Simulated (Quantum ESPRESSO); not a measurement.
## BSi4Ge2N (input and log of a self-consistent run)

A calculation, not a measurement. The program is pw.x of Quantum ESPRESSO 7.5 (plane-wave density functional theory). The cell is made up: 8 atoms on a zincblende/diamond lattice, with randomly drawn elements, strain and displacements, not relaxed. PseudoDojo standard norm-conserving files (v0.5 for PBE, v0.4.1 for LDA and PBEsol) set the functional; there is no spin polarisation, spin-orbit coupling or dispersion term, and the masses in the input are unused placeholders.

Input:

```
&control calculation='scf', pseudo_dir='./dojo.nc.sr.pbe.v0_5.standard.upf', outdir='./o', disk_io='low', tprnfor=.true., tstress=.true. /
&system ibrav=0, nat=8, ntyp=4, nbnd=36, ecutwfc=84.00895049, nosym=.true., tot_charge=0,
 occupations='smearing', smearing='fd', degauss=0.0073498644
/
&electrons conv_thr=7.350e-09, electron_maxstep=60, /
ATOMIC_SPECIES
B 1.0 B.upf
Ge 1.0 Ge.upf
N 1.0 N.upf
Si 1.0 Si.upf
CELL_PARAMETERS angstrom
5.6976 -0.0125 0.0
-0.0125 5.6976 0.0
0.0 0.0 5.6976
ATOMIC_POSITIONS angstrom
B -0.0619 -0.0566 0.1057
Si -0.0464 2.8119 2.8452
Si 2.7409 -0.0947 2.8672
Ge 2.7934 2.8694 -0.0392
N 1.4058 1.3115 1.497
Si 1.3937 4.4477 4.1218
Ge 4.2049 1.3808 4.3831
Si 4.4278 4.22 1.5809
K_POINTS automatic
6 6 6 1 1 1
```

The log is shortened where brackets say so; the opening notice, blank lines, dates and the lines on written files are dropped, and the path of the files is cut. It prints rydbergs, bohrs and kilobars, and counts compression as positive stress.

```
     Program PWSCF v.7.5
     Parallel version (MPI & OpenMP), running on       4 processor cores
     Number of MPI processes:                 4
     Threads/MPI process:                     1
     [start-up lines left out]
     bravais-lattice index     =            0
     lattice parameter (alat)  =      10.7669  a.u.
     unit-cell volume          =    1248.1603 (a.u.)^3
     number of atoms/cell      =            8
     number of atomic types    =            4
     number of electrons       =        52.00
     number of Kohn-Sham states=           36
     kinetic-energy cutoff     =      84.0090  Ry
     charge density cutoff     =     336.0358  Ry
     scf convergence threshold =      7.3E-09
     mixing beta               =       0.7000
     number of iterations used =            8  plain     mixing
     Exchange-correlation= PBE
                           (   1   4   3   4   0   0   0)
     [axes and pseudopotential details left out]
   Cartesian axes
     site n.     atom                  positions (alat units)
         1        B      tau(   1) = (  -0.0108642  -0.0099340   0.0185516  )
         2        Si     tau(   2) = (  -0.0081438   0.4935224   0.4993670  )
         3        Si     tau(   3) = (   0.4810610  -0.0166210   0.5032282  )
         4        Ge     tau(   4) = (   0.4902754   0.5036143  -0.0068801  )
         5        N      tau(   5) = (   0.2467349   0.2301841   0.2627416  )
         6        Si     tau(   6) = (   0.2446112   0.7806251   0.7234257  )
         7        Ge     tau(   7) = (   0.7380107   0.2423471   0.7692870  )
         8        Si     tau(   8) = (   0.7771324   0.7406610   0.2774670  )
     number of k points=   108  Fermi-Dirac smearing, width (Ry)=  0.0073
     Number of k-points >= 100: set verbosity='high' to print them.
     Dense  grid:   129919 G-vectors     FFT dimensions: (  64,  64,  64)
     Estimated max dynamical RAM per process >     406.11 MB
     Estimated total dynamical RAM >       1.49 GB
     Initial potential from superposition of free atoms
     starting charge      51.9956, renormalised to      52.0000
     Starting wfcs are   42 randomized atomic wfcs
     total cpu time spent up to now is        7.6 secs
     per-process dynamical memory:   348.3 Mb
     Self-consistent Calculation
     iteration #  1     ecut=    84.01 Ry     beta= 0.70
     Davidson diagonalization with overlap
     ethr =  1.00E-02,  avg # of iterations =  3.3
     total cpu time spent up to now is       25.4 secs
     total energy              =    -416.88573639 Ry
     estimated scf accuracy    <       0.59826981 Ry
     iteration #  2     ecut=    84.01 Ry     beta= 0.70
     Davidson diagonalization with overlap
     ethr =  1.15E-03,  avg # of iterations =  6.5
     total cpu time spent up to now is       43.7 secs
     total energy              =    -416.62261221 Ry
     estimated scf accuracy    <       5.28675824 Ry
     iteration #  3     ecut=    84.01 Ry     beta= 0.70
     Davidson diagonalization with overlap
     ethr =  1.15E-03,  avg # of iterations =  4.3
     total cpu time spent up to now is       62.3 secs
     total energy              =    -417.20984913 Ry
     estimated scf accuracy    <       0.02848711 Ry
     iteration #  4     ecut=    84.01 Ry     beta= 0.70
     Davidson diagonalization with overlap
     ethr =  5.48E-05,  avg # of iterations =  7.7
     total cpu time spent up to now is       84.3 secs
     total energy              =    -417.21788221 Ry
     estimated scf accuracy    <       0.00948241 Ry
     iteration #  5     ecut=    84.01 Ry     beta= 0.70
     Davidson diagonalization with overlap
     ethr =  1.82E-05,  avg # of iterations =  3.5
     total cpu time spent up to now is      100.2 secs
     total energy              =    -417.21908891 Ry
     estimated scf accuracy    <       0.00510927 Ry
     [iterations 6 to 7 left out]
     iteration #  8     ecut=    84.01 Ry     beta= 0.70
     Davidson diagonalization with overlap
     ethr =  1.21E-07,  avg # of iterations =  2.0
     total cpu time spent up to now is      144.1 secs
     total energy              =    -417.21991736 Ry
     estimated scf accuracy    <       0.00000606 Ry
     iteration #  9     ecut=    84.01 Ry     beta= 0.70
     Davidson diagonalization with overlap
     ethr =  1.16E-08,  avg # of iterations =  3.0
     total cpu time spent up to now is      158.5 secs
     total energy              =    -417.21991824 Ry
     estimated scf accuracy    <       0.00000075 Ry
     iteration # 10     ecut=    84.01 Ry     beta= 0.70
     Davidson diagonalization with overlap
     ethr =  1.44E-09,  avg # of iterations =  2.9
     total cpu time spent up to now is      173.2 secs
     total energy              =    -417.21991840 Ry
     estimated scf accuracy    <       0.00000009 Ry
     iteration # 11     ecut=    84.01 Ry     beta= 0.70
     Davidson diagonalization with overlap
     ethr =  1.77E-10,  avg # of iterations =  2.5
     total cpu time spent up to now is      187.4 secs
     total energy              =    -417.21991842 Ry
     estimated scf accuracy    <       0.00000002 Ry
     iteration # 12     ecut=    84.01 Ry     beta= 0.70
     Davidson diagonalization with overlap
     ethr =  2.98E-11,  avg # of iterations =  2.9
     total cpu time spent up to now is      201.8 secs
     End of self-consistent calculation
     [lines on levels left out]
!    total energy              =    -417.21991842 Ry
     estimated scf accuracy    <          4.4E-09 Ry
     smearing contrib. (-TS)   =      -0.00468415 Ry
     internal energy E=F+TS    =    -417.21523427 Ry
     The total energy is F=E-TS. E is the sum of the following terms:
     one-electron contribution =    -264.11556264 Ry
     hartree contribution      =     156.51922777 Ry
     xc contribution           =    -106.79875701 Ry
     ewald contribution        =    -202.82014239 Ry
     convergence has been achieved in  12 iterations
     Forces acting on atoms (cartesian axes, Ry/au):
     atom    1 type  1   force =    -0.00045842   -0.00785169   -0.00870868
     atom    2 type  4   force =     0.06732734   -0.05261055    0.01885423
     atom    3 type  4   force =     0.05246149    0.09573983   -0.08701052
     atom    4 type  2   force =    -0.02195996    0.01568285    0.05117709
     atom    5 type  3   force =    -0.00722074    0.00020505    0.00753186
     atom    6 type  4   force =    -0.10334672   -0.06207274    0.10644753
     atom    7 type  2   force =     0.04732552   -0.05470945   -0.00145833
     atom    8 type  4   force =    -0.03412851    0.06561671   -0.08683318
     Total force =     0.273586     Total SCF correction =     0.000188
     Computing stress (Cartesian axis) and pressure
          total   stress  (Ry/bohr**3)                   (kbar)     P=     -121.27
  -0.00081395   0.00008295  -0.00005751         -119.74       12.20       -8.46
   0.00008295  -0.00081615  -0.00002460           12.20     -120.06       -3.62
  -0.00005751  -0.00002460  -0.00084311           -8.46       -3.62     -124.03
     init_run     :      7.24s CPU      7.49s WALL (       1 calls)
     electrons    :    193.63s CPU    194.21s WALL (       1 calls)
     forces       :      2.17s CPU      2.18s WALL (       1 calls)
     stress       :      7.75s CPU      7.75s WALL (       1 calls)
     [timing details left out]
     PWSCF        :   3m30.94s CPU   3m31.88s WALL
     JOB DONE.
```

In other units: free energy -5676.566 eV for the cell, pressure -12.13 GPa, largest force component 2.737 eV/Å. A rerun of the same cell at another strain at 1437 eV and a 8 x 8 x 8 mesh moved values by no more than 0.002 eV in energy, 0.02 GPa in stress and 0.011 eV/Å in force.